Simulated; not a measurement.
**Zn2Pd: a bulk modulus from differences**

It was reached by relaxing an invented guess, and it needn't be the stable form of this composition.

The calculation used DFT PBE, scalar-relativistic, plane waves, PAW. Plane waves to 420 eV, a 12×12×16 mesh through Γ for the 3-atom cell and 0.10 eV Gaussian smearing; no spin polarisation.

```
Zn Pd
1.0
     4.25055    0.00000    0.00000
    -2.12528    3.68109    0.00000
     0.00000    0.00000    2.77714
Zn Pd
2 1
Direct
  0.66667 0.33333 0.89938
  0.33333 0.66667 0.10062
  0.00000 0.00000 0.50000
```

The cell was set to several volumes, with shape and atoms relaxed at each where symmetry leaves them free. Pressure is positive in compression, and energies count from the lowest row. No row has a gap on its mesh.

| row | V (Å³/atom) | P (GPa) | ΔE (meV/atom) |
| --- | --- | --- | --- |
| 1 | 12.746 | 21.49 | 102.2 |
| 2 | 13.181 | 14.55 | 53.7 |
| 3 | 13.615 | ? | ? |
| 4 | 14.050 | 4.02 | 5.3 |
| 5 | 14.484 | 0.02 | 0.0 |
| 6 | 14.919 | -3.27 | 4.6 |
| 7 | 15.353 | -5.94 | 17.2 |
| 8 | 15.933 | -8.84 | 44.3 |

Question: Find B = −V·ΔP/ΔV from rows 4 and 6 and from rows 1 and 2, and from the two its slope B′ and its value B0 at zero pressure.

Answer: Rows 4 and 6 give −(14.050 + 14.919)/2 × (-3.27 − (4.02))/(14.919 − 14.050) = 121.5 GPa at a mean pressure of 0.37 GPa. Rows 1 and 2 give −(12.746 + 13.181)/2 × (14.55 − (21.49))/(13.181 − 12.746) = 206.8 GPa at a mean pressure of 18.02 GPa. So B′ = (206.8 − 121.5)/(18.02 − (0.37)) = 4.83 and B0 = 121.5 − 4.83 × (0.37) = 119.7 GPa. A third-order Birch–Murnaghan fit to all the energies gives B0 = 119.8 GPa and B′ = 5.3.

Question: Estimate the pressure and energy of row 3.

Answer: From row 5, V0 = 14.484 × (1 + (0.02)/119.7) = 14.486 Å³/atom. Murnaghan's form P = (B0/B′)·[(V0/V)^B′ − 1] gives (119.7/4.83) × [(14.486/13.615)^4.83 − 1] = 8.65 GPa; the computed pressure is 8.78 GPa, so the estimate is off by -0.13 GPa. The work of compression from row 4, with the mean of the two pressures, gives ΔE = 5.3 + (8.65 + 4.02)/2 × (14.050 − 13.615)/160.2 × 1000 = 22.5 meV/atom (1 eV/Å³ = 160.2 GPa); the computed value is 22.3 meV/atom.

All volumes keep the k mesh of the relaxed cell. This cell was reached by moving the atoms of another relaxed cell at random and relaxing again, last within the group found; it had no such test of its own.

Wall time of the runs with 3 atoms in the input, where recorded: PBE cell relaxation, 50 s; PBE fixed-volume relaxation (7 runs), 40 to 59 s each. They ran on one thread of Arm Neoverse V2. Launch command: `dft run input.yaml --threads 1 --pin off --max-ram 2560MiB --backend cpu --events-out ev --progress --plain --runs-dir out`. This isn't a like-for-like benchmark. The hosts were shared with other jobs. The program was a development build.
